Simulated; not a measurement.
CuF$_{2}$:
```
CELL_PARAMETERS angstrom
      3.09226     0.00000     0.00000
      0.00000     4.66043     0.00000
     -3.08985     0.00000     4.66055
ATOMIC_POSITIONS crystal
  Cu 0.50000 0.50000 0.50000
  Cu 0.50000 0.00000 0.00000
  F  0.80463 0.19533 0.80468
  F  0.19537 0.80467 0.19532
  F  0.19537 0.69533 0.69532
  F  0.80463 0.30467 0.30468
```
The run started spin-polarised and ended ferromagnetic.

Relaxed with PBEsol. Special points in fractions of this cell's reciprocal vectors: Γ (0.000, 0.000, 0.000); Z (0.000, 0.500, 0.000); D (0.000, 0.500, 0.500); B (0.000, 0.000, 0.500); A (-0.500, 0.000, 0.500); E (-0.500, 0.500, 0.500); C2 (-0.500, 0.500, 0.000); Y2 (-0.500, 0.000, 0.000).

Question: List the band energies nearest the Fermi level at these points for PBEsol (plane waves, PAW).

Answer: In eV from the Fermi level; about four levels below and three above (degenerate sets whole), none deeper than 8.9 eV; … stands for higher levels left out; points with the same levels are listed once (B has the levels of Z).

```
k                             below                above
----  -----------------------------  -------------------
Γ ↑         -1.31 -0.66 -0.66 -0.20               2.85 …
Z ↑         -0.98 -0.98 -0.80 -0.80          5.39 5.39 …
D ↑         -1.37 -1.37 -0.67 -0.67          6.57 6.57 …
A ↑         -1.43 -1.43 -1.30 -1.30          7.75 7.75 …
E ↑         -1.49 -1.49 -0.41 -0.41          8.52 8.52 …
C2 ↑        -1.44 -1.44 -1.04 -1.04          7.97 7.97 …
Y2 ↑        -1.49 -1.49 -0.41 -0.41          8.52 8.53 …
Γ ↓   -1.69 -1.69 -1.67 -0.96 -0.84       0.34 0.34 0.79
Z ↓         -1.53 -1.53 -1.20 -1.20  0.04 0.04 0.24 0.24
D ↓         -1.08 -1.08 -0.38 -0.38  0.33 0.33 6.78 6.78
A ↓         -0.30 -0.30 -0.23 -0.23          7.93 7.93 …
E ↓         -1.05 -1.05 -0.86 -0.86  0.61 0.61 8.74 8.74
C2 ↓        -1.32 -1.32 -0.31 -0.31  0.00 0.00 8.14 8.14
Y2 ↓        -1.05 -1.05 -0.86 -0.86  0.60 0.61 8.74 8.74
```

Space group P4_2/mnm (rutile). The first step of the workflow began from a Materials Project structure, measured or hypothetical; the Crystallography Open Database copy checked does not list it. COD files the formula under space group No. 14, so this cell is another polymorph or a model. Its standing as an ambient phase is unchecked. The PBEsol relaxation held only monoclinic P2_1/c symmetry (No. 14) and ended at a cell that is rutile to within small deviations; whether a distortion lowers the energy is not shown. Magnetic state: ferromagnetic, chosen from 2 collinear starts compared on coarse meshes (ties went to the first, and starts can fall back to one state), not a proven ground state. No Hubbard U is applied. Real CuF$_{2}$ is an insulator with a Jahn–Teller-distorted, monoclinic rutile structure and orders antiferromagnetically; the metallic bands here are those of the undistorted ferromagnetic cell in a semilocal functional without U. Point labels and valley counts follow the cell and symmetry of the run, lower than the named group.

Potentials: the later of the program's two PAW sets.
